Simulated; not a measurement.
Clean, relaxed (010) surface of TiAl$_{2}$, space group Cmmm (No. 65) (top face towards +c; atoms held fixed, by place in the list: 1, 2, 3, 4):

```xyz
10
Lattice="3.9333 0.0000 0.0000 0.0000 4.0077 0.0000 0.0000 0.0000 25.3584" Properties=species:S:1:pos:R:3 pbc="T T T"
Ti    1.9666    0.0000    8.5000
Al    0.0000    2.0039    8.7052
Al    1.9666    2.0039   10.5784
Ti    0.0000    0.0000   10.7836
Al    1.9666    0.0000   12.7122
Al    0.0000    2.0039   12.7084
Ti    0.0000    0.0000   14.6447
Al    1.9666    2.0039   14.8451
Al    0.0000    2.0039   16.7520
Ti    1.9666    0.0000   16.7691
```

The calculation used an electronic-structure code, DFT PBE, scalar-relativistic, plane waves, PAW. Cutoff 420 eV; k points 7×7×1 on the computed 10-atom cell (Γ-centred); Gaussian smearing, width 0.10 eV; no spin polarisation. A dipole correction removes the field between periodic images along c.

N$_{2}$ is adsorbed on the top face, one adsorbate per 15.8 Å², and relaxed from 3 starting sites (fractions of a and b). E_ads counts from the clean slab and the free adsorbate (spin-polarised where it has unpaired electrons); negative means bound. Heights count from the highest slab atom after relaxation. Δφ is the top face's. Δp counts per cell along +c. Bonded neighbours lie within 1.25 times the sum of covalent radii (1.35 for H) and, on that scale, within 12 % of the closest. With the adsorbate the cell is lengthened along c to keep the vacuum.

| start | ends at | E_ads (eV) | height (Å) | shortest contact | Δφ (eV) | Δp (e·Å) | whole? |
| --- | --- | --- | --- | --- | --- | --- | --- |
| top (Ti) at (0.50, 0.00) | (0.50, 0.00), 1 bonded neighbour (Ti) | -0.68 | 2.14 | N–Ti 2.14 Å | +0.93 | -0.082 | yes |
| bridge (Ti-Al) at (0.25, 0.75) | (0.50, 0.00), 1 bonded neighbour (Ti) | -0.68 | 2.14 | N–Ti 2.14 Å | +0.93 | -0.082 | yes |
| top (Al) at (0.00, 0.50) | not bound | -0.01 | 5.16 |  |  |  |  |


Each end is the local minimum or symmetric point that its start leads to.

Wall time of the runs, where recorded: PBE relaxation (5 runs, 2 to 12 atoms), 28 s to 5.2 min each on 1 to 2 threads; PBE cell relaxation (6 atoms), 4.3 min on one thread. They ran on various Arm Neoverse and Intel Xeon processors (where recorded). Launch command of the longest: `dft run input.yaml --threads 2 --pin off --max-ram 5120MiB --backend cpu --events-out ev --progress --plain --runs-dir out`. Each time covers all that its run computed. Some hosts were shared, and the program was a development build.
